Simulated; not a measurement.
Run, HfSb₂

input.yaml

```yaml
crystal:
  lattice:
    - [-2.46787, 2.46787, 3.13587]
    - [2.46787, -2.46787, 3.13587]
    - [2.46787, 2.46787, -3.13587]
  atoms:
    - { symbol: Sb, position: [0.75, 0.25, 0.5] }
    - { symbol: Sb, position: [0.25, 0.75, 0.5] }
    - { symbol: Hf, position: [0.0, 0.0, 0.0] }
  symmetry: { tolerance: 0.0003 }
kpoints:
  mp_grid: { grid: [10, 10, 10], shift: [0, 0, 0] }
  band_path:
    path:
      - [0.0, 0.0, 0.0]
      - [0.0, 0.0, 0.5]
      - [0.25, 0.25, 0.25]
      - [0.0, 0.5, 0.0]
      - [0.0, 0.0, 0.0]
      - [0.5, 0.5, -0.5]
      - [0.40483476, 0.59516524, -0.40483476]
      - [-0.40483476, 0.40483476, 0.40483476]
      - [0.0, 0.0, 0.0]
      - [0.0, 0.0, 0.5]
      - [-0.30966952, 0.30966952, 0.5]
    npoints: 6
magnetization:
  spin_polarized: false
scf:
  occupations: { method: gaussian, width: 0.139 }
  lower_state_search: "off"
  max_iter: 200
hamiltonian:
  pseudopotentials: { kind: paw }
  xc: r2scan
basis:
  ecutwfc: 500
  fft_grid_basis: typed
output:
  forces: true
  stress: true
  eigenvalues: true
  bader: true
  populations: true
  elf: true
  write_potential: true
  volumetric_format: npy
  dos:
    e_range: [-12, 8]
    de: 0.05
    projected: { site_lists: { Hf: [Hf], Sb: [Sb] } }
checkpoint:
  read: saved_state
```

The run starts from an earlier solution of this cell. 

Excerpt of what it printed:

```
SCF iter   1: F=-28731.3692 eV  Δρ=1.10e-3  dr2=6.45e-4  dr2_τ=1.66e-3
SCF iter   2: F=-28731.3696 eV  Δρ=3.18e-4  dr2=1.06e-4  dr2_τ=4.51e-6
SCF iter   3: F=-28731.3696 eV  Δρ=1.55e-4  dr2=1.14e-5  dr2_τ=5.60e-6
SCF iter   4: F=-28731.3696 eV  Δρ=8.35e-5  dr2=7.94e-6  dr2_τ=4.07e-7
SCF iter   5: F=-28731.3696 eV  Δρ=3.14e-5  dr2=1.13e-6  dr2_τ=7.19e-9
SCF iter   6: F=-28731.3696 eV  Δρ=7.02e-6  dr2=5.84e-8  dr2_τ=7.42e-10
Free energy (F): -28731.3696 eV
Harris-Foulkes:  -28731.3696 eV  (|F-HF|=1.04e-7)
Internal energy: -28731.3468 eV  (E = F + TS)
E sigma→0 (E₀):  -28731.3582 eV
Entropy (-TS):   -0.0228 eV (-7.606 meV/atom)
Fermi energy:    13.9079 eV
--- Stress (GPa, compression-positive) ---
       10.1976       0.0000       0.0000
        0.0000      10.1976       0.0000
        0.0000       0.0000       7.5669
  P = ⅓ Tr σ = 9.3207 GPa (93.207 kbar)
--- Bader charges: 3 sites ---
  site symbol  charge [e]  shift [e]
     0     Sb     -0.7158     0.0000
     1     Sb     -0.7158     0.0000
     2     Hf      1.4316     0.0000
```

Total energies depend on the potentials used, so only differences within one code and one set of settings carry meaning.

Origin: a known structure type with other elements, at an estimated volume, so it need not be a known compound.

Cost: the run behind this (3 atoms in its input) took 64 s of wall time on one thread (processor not recorded). The program was a development build.
